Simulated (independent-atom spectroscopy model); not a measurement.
X-ray reflectivity of Si / GaN / Cr / TiN / SrTiO₃

Simulated: specular X-ray reflectivity by Parratt recursion with Névot-Croce roughness and Henke factors; no beam divergence or background; θ is the grazing angle of incidence, not 2θ. Photon energy 8047.8 eV; layers from the top.

```tsv
layer	density (g/cm³)	thickness (nm)	roughness of its top (nm)
Si	2.07	13.2	0.9
GaN	6.03	38.9	0.8
Cr	6.47	3.17	0.62
TiN	4.63	3.91	0.45
SrTiO₃	5.12	substrate	0.42
```

(θ (°), log₁₀ R): (0.070, -0.01), (0.090, -0.01), (0.110, -0.01), (0.130, -0.01), (0.150, -0.02), (0.170, -0.02), (0.190, -0.03), (0.210, -0.04), (0.230, -0.05), (0.250, -0.06), (0.270, -0.09), (0.290, -0.12), (0.310, -0.14), (0.330, -0.19), (0.350, -0.91), (0.370, -0.66), (0.390, -1.37), (0.410, -1.10), (0.430, -1.17), (0.450, -2.12), (0.470, -1.81), (0.490, -1.65), (0.510, -2.13), (0.530, -3.36), (0.550, -2.79), (0.570, -2.29), (0.590, -2.14), (0.610, -2.46), (0.630, -3.78), (0.650, -2.43), (0.670, -2.16), (0.690, -2.42), (0.710, -3.37), (0.730, -2.84), (0.750, -2.52), (0.770, -2.71), (0.790, -3.53), (0.810, -4.20), (0.830, -3.38), (0.850, -3.32), (0.870, -3.41), (0.890, -3.63), (0.910, -4.48), (0.930, -4.15), (0.950, -3.43), (0.970, -3.32), (0.990, -3.59), (1.010, -4.15), (1.030, -3.81), (1.050, -3.56), (1.070, -3.68), (1.090, -4.19), (1.110, -4.84), (1.130, -4.36), (1.150, -4.26), (1.170, -4.46), (1.190, -4.81), (1.210, -5.54), (1.230, -5.54), (1.250, -4.61)

The reflectivity stays below one half from 0.35° on. Away from its ends the grid shows 11 minima deeper than 0.02 in log₁₀ R, and log₁₀ R is -4.6 at 1.25°. Above the critical angle this step would barely resolve the fastest fringes.
